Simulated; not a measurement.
According to plane-wave PAW PBE, GaAs in the wurtzite structure (P6_3mc) relaxes to a = 4.050 Å, c = 6.672 Å. Ga has 4 nearest neighbours from 2.48 Å (tetrahedral); As has 4 nearest neighbours from 2.48 Å (tetrahedral). Against the elements it lies at -0.34 eV/atom, with no fitted shifts.

The Kohn–Sham gap is 0.17 eV (direct). The valence maximum lies at Γ and the conduction minimum at Γ. Electrons at the band edge weigh 0.012, 0.012, 0.018 mₑ (principal values).

The bulk modulus is 60.0 GPa.

The first step of the workflow began from a Materials Project structure, measured or hypothetical; the Crystallography Open Database copy checked does not list it. It is not the phase usual at ambient conditions (space group No. 216). The PBE relaxation kept the symmetry of its start; whether a distortion lowers the energy is not shown. The references are the lowest solids computed at this level, not always the standard phases. Spin–orbit coupling is left out wherever it is not named.

Potentials: the later of the program's two PAW sets.
